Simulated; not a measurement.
TiPbO3 (cubic perovskite)

```cif
data_O3PbTi
_chemical_formula_sum 'Pb1 Ti1 O3'
_space_group_name_H-M_alt 'Pm-3m'
_space_group_IT_number 221
_space_group_name_Hall '-P 4 2 3'
_cell_length_a 3.96654
_cell_length_b 3.96654
_cell_length_c 3.96654
_cell_angle_alpha 90.000
_cell_angle_beta 90.000
_cell_angle_gamma 90.000
loop_
_atom_site_label
_atom_site_type_symbol
_atom_site_symmetry_multiplicity
_atom_site_Wyckoff_symbol
_atom_site_fract_x
_atom_site_fract_y
_atom_site_fract_z
_atom_site_occupancy
Pb1 Pb 1 a 0.00000 0.00000 0.00000 1
Ti1 Ti 1 b 0.50000 0.50000 0.50000 1
O1 O 3 c 0.00000 0.50000 0.50000 1
```

Grid over V/V₀ and (c/a)/(c/a)₀, subscript 0 meaning the relaxed cell; the conventional c axis lies along z; no internal relaxation.

All values below come from PBE (plane waves to 420 eV, PAW, scalar-relativistic). k mesh 8×8×8 (Γ-centred), Fermi-Dirac smearing 0.05 eV. E stands for the smeared free energy. Stress and pressure are positive under compression. Spin-orbit coupling is left out, though Pb is heavy. The PAW data are the program's earlier set. This is a high-temperature form of TiPbO3. TiPbO3 is run without spin polarisation. TiPbO3 was relaxed with its symmetry unable to fall. The zero of ΔE is the relaxed starting cell.

ΔE (kJ/mol of atoms), with V/V₀ across and (c/a)/(c/a)₀ down:

| (c/a)/(c/a)₀ \ V/V₀ | 0.920 | 0.947 | 0.973 | 1.000 | 1.027 | 1.053 | 1.080 |
|---|---|---|---|---|---|---|---|
| 0.880 | 15.87 | 12.07 | 9.58 | 8.24 | 7.88 | 8.37 | 9.61 |
| 0.920 | 9.24 | 6.02 | 4.07 | 3.23 | 3.33 | 4.26 | 5.91 |
| 0.960 | 5.85 | 2.94 | 1.29 | 0.72 | 1.08 | 2.25 | 4.12 |
| 1.000 | 4.85 | 2.04 | 0.49 | 0.00 | 0.44 | 1.68 | 3.62 |
| 1.040 | 5.70 | 2.81 | 1.17 | 0.60 | 0.97 | 2.15 | 4.02 |
| 1.080 | 8.08 | 4.93 | 3.05 | 2.26 | 2.43 | 3.42 | 5.12 |
| 1.120 | 11.76 | 8.21 | 5.96 | 4.83 | 4.68 | 5.37 | 6.79 |

σzz (GPa), with V/V₀ across and (c/a)/(c/a)₀ down:

```tsv
(c/a)/(c/a)₀ \ V/V₀	0.920	0.947	0.973	1.000	1.027	1.053	1.080
0.880	49.9	39.9	31.1	23.4	16.6	10.7	5.5
0.920	35.7	27.0	19.4	12.8	7.0	2.0	-2.4
0.960	25.1	17.6	11.0	5.3	0.3	-4.0	-7.7
1.000	17.4	10.7	5.0	0.0	-4.3	-8.0	-11.2
1.040	11.6	5.8	0.7	-3.7	-7.4	-10.6	-13.4
1.080	7.3	2.1	-2.4	-6.2	-9.5	-12.3	-14.7
1.120	3.9	-0.7	-4.7	-8.0	-10.9	-13.4	-15.5
```

Summary:

The shear modulus C′ = (C11 − C12)/2 (fit, atoms clamped) is 82 GPa. Lowest place on the grid: V/V₀ = 1.000, (c/a)/(c/a)₀ = 1.000 (0.0 meV/atom). Highest place on the grid: V/V₀ = 0.920, (c/a)/(c/a)₀ = 0.880 (164.4 meV/atom).

(A scan under strain: stresses follow from slopes of the energy per volume, elastic moduli from its curvatures.)
